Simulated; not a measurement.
Be2CdS and its competing phases

Method: DFT PBE, scalar-relativistic, plane waves, PAW. Settings: cutoff 420 eV, Γ-centred meshes spaced at most about 0.3 Å⁻¹, and about 0.25 Å⁻¹ or finer for metals (2π included), Gaussian smearing. No spin polarisation.

The zero of energy is the elements' standard structures at the same level; no fitted shifts are applied.

Temperature and zero-point effects are left out. The reference form of S is held partly by dispersion forces, which this level lacks.

The competitors are the elements and 4 reference phases of this chemical system (from databases or known types: BeS, Cd2S, CdS, CdS2), relaxed at the same level; other known phases may be missing.

The candidate was reached from: Ti2AlC type (P6_3/mmc).

```cif
data_structure
_symmetry_space_group_name_H-M 'P6_3/mmc'
_symmetry_Int_Tables_number 194
_cell_length_a 3.1484
_cell_length_b 3.1484
_cell_length_c 13.5288
_cell_angle_alpha 90.000
_cell_angle_beta 90.000
_cell_angle_gamma 120.000
_cell_volume 116.14
loop_
_atom_site_label
_atom_site_type_symbol
_atom_site_symmetry_multiplicity
_atom_site_Wyckoff_symbol
_atom_site_fract_x
_atom_site_fract_y
_atom_site_fract_z
_atom_site_occupancy
Be1 Be 4 f 0.33333 0.66667 0.09405 1
Cd1 Cd 2 d 0.33333 0.66667 0.75000 1
S1 S 2 a 0.00000 0.00000 0.00000 1
```

The lowest competing mixture at this composition:

```json
{"phase": "Be", "space group": "-", "source": "element", "share of atoms": "0.2500", "ΔE_f (eV/atom)": "0.000"}
{"phase": "Cd", "space group": "-", "source": "element", "share of atoms": "0.2500", "ΔE_f (eV/atom)": "-0.0060"}
{"phase": "BeS", "space group": "F-43m (No. 216)", "source": "COD", "share of atoms": "0.5000", "ΔE_f (eV/atom)": "-1.070"}
```

The lowest database cell of Cd (-0.0060) lies slightly below the reference, hence the non-zero entry.

**Question.** What are the hull's energy here, the candidate's formation energy and its margin?

**Answer.** The hull lies at -0.536 eV/atom, the weighted sum of the last column. The candidate has 0.083 eV/atom, which is 0.62 eV/atom above it. The candidate matches no cell in the subsets of the Crystallography Open Database and the Materials Project at hand. The margin is far too high for a likely synthesis.
